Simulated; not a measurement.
## The Si–S system

Computed with an electronic-structure code, DFT PBE, scalar-relativistic, plane waves, PAW. All cells share a 420 eV cutoff and Γ-centred k meshes spaced at most about 0.3 Å⁻¹ (about 0.25 or finer for metals, 2π included). No spin polarisation.

The zero of energy is the elements' standard structures at the same level; no fitted shifts are applied.

Temperature and zero-point effects are left out. No dispersion correction is applied, so the spacing and binding between layers, chains or molecules are poorly described (Si4S P6/mmm, SiS2 Ibam, SiS4 I4_1/amd). Kohn–Sham gaps at this level usually fall short of measured ones. The reference form of S is held partly by dispersion forces, which this level lacks.

Database cells and invented structures were relaxed alike (other known phases may be missing); the table has the lowest at each composition. The lowest database cells of Si (-0.001) and S (-0.001) lie slightly below the reference, and the hull starts from those values.

```
phase    lowest structure                                        reached from  V (Å³/atom)  ΔE_f (eV/atom)  above hull (eV/atom)  gap on mesh (eV)
 Si4S    P6/mmm (No. 191)                                         random cell         18.9           0.512                 0.717              0.00
 Si3S     Im-3m (No. 229)                                         random cell         16.1           0.102                 0.358              0.00
 Si2S    P4/mmm (No. 123)   ordered vacancies on the anion sites of rock salt         20.2           0.743                 1.084              0.00
Si3S2         P-1 (No. 2)  a relaxed cell, shaken at random and relaxed again         19.2          -0.037                 0.373              0.00
 SiS2       Ibam (No. 72)                            a Materials Project cell         32.9          -0.683                 0.000              3.09
 SiS3      R-3c (No. 167)                                    AlF3 type (R-3c)         17.1           0.103                 0.616              0.00
 SiS4  I4_1/amd (No. 141)                               ThBr4 type (I4_1/amd)         20.2           0.354                 0.764              0.00
 SiS5    P6/mmm (No. 191)                                 LaNi5 type (P6/mmm)         19.7           0.963                 1.304              0.00
```

On the hull of the phases computed: SiS2.

Si3S in this cell would release 0.36 eV/atom by parting into 62.5 % Si + 37.5 % SiS2 (shares of atoms). Si3S2 in this cell would release 0.37 eV/atom by parting into 40.0 % Si + 60.0 % SiS2 (shares of atoms). SiS3 in this cell would release 0.62 eV/atom by parting into 25.0 % S + 75.0 % SiS2 (shares of atoms). Some types were kept out of the candidates beforehand, so the set may lack a known form.
